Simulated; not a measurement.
**Property card for InP**

InP:
```cif
data_InP
_chemical_formula_sum 'In1 P1'
_space_group_name_H-M_alt 'P 1'
_space_group_IT_number 1
_cell_length_a 3.38724
_cell_length_b 3.38724
_cell_length_c 3.38724
_cell_angle_alpha 90.000
_cell_angle_beta 90.000
_cell_angle_gamma 90.000
loop_
_space_group_symop_operation_xyz
  'x, y, z'
loop_
_atom_site_label
_atom_site_type_symbol
_atom_site_fract_x
_atom_site_fract_y
_atom_site_fract_z
_atom_site_occupancy
In1 In 0.00000 0.00000 0.00000 1
P1 P 0.50000 0.50000 0.50000 1
```

Space group Pm-3m (No. 221), CsCl type; conventional cell a = b = c = 3.3872 Å, α = β = γ = 90.00°.

Method: PBEsol in a plane-wave PAW code. The cell and atoms are relaxed at this level. Other levels are named where they apply.

### Cell and energy

```json
{
 "volume_per_atom": "19.43 Å³",
 "density": "6.23 g/cm³",
 "Formation energy from the elements (no fitted shifts)": "0.31 eV/atom"
}
```

### Electronic structure

```json
{
  "electronic_character": "metallic (no gap)",
  "Density of states at the Fermi level": "0.57 states/eV per atom (mean over ±0.08 eV)",
  "Gap with spin–orbit coupling": "none (metallic)"
}
```

### Mechanics

```json
{
  "Bulk modulus (Birch–Murnaghan fit)": "75.7 GPa",
  "Pressure derivative B′": "4.7",
  "Elastic constants (relaxed ions, GPa)": "C11 = 80.2, C12 = 72.3, C44 = 11.9",
  "mechanical_stability": "stable (all eigenvalues of C positive)",
  "hill_bulk_and_shear_moduli": "75.0 and 7.7 GPa",
  "Young's modulus": "22.2 GPa",
  "Poisson's ratio": "0.45",
  "debye_temperature_from_the_elastic_constants": "140 K"
}
```

### Phonons

```json
{
 "highest_zone_centre_frequency": "116 cm^-1",
 "zone_centre_stability": "no imaginary mode at Γ"
}
```

A made-up cell: these elements were put on the sites of a structure type; neither database checked (COD, Materials Project) lists it. It is not the phase usual at ambient conditions (space group No. 216). The PBEsol relaxation kept the symmetry of its start. As this level gives no gap, shear constants depend on the k-mesh and smearing (Fermi–Dirac, 0.1 eV here). As this level gives no gap, phonon frequencies hold no LO–TO term and depend on the k-mesh and smearing (Fermi–Dirac, 0.1 eV here). The references are the lowest solids computed at this level, not always the standard phases. Scalar-relativistic: spin–orbit coupling is off unless named, which matters more the heavier the elements.

Potentials: the earlier of the program's two PAW sets. The files were generated under PBE; for other functionals the program regenerates the frozen cores, and for LDA and PBEsol the local potential too.
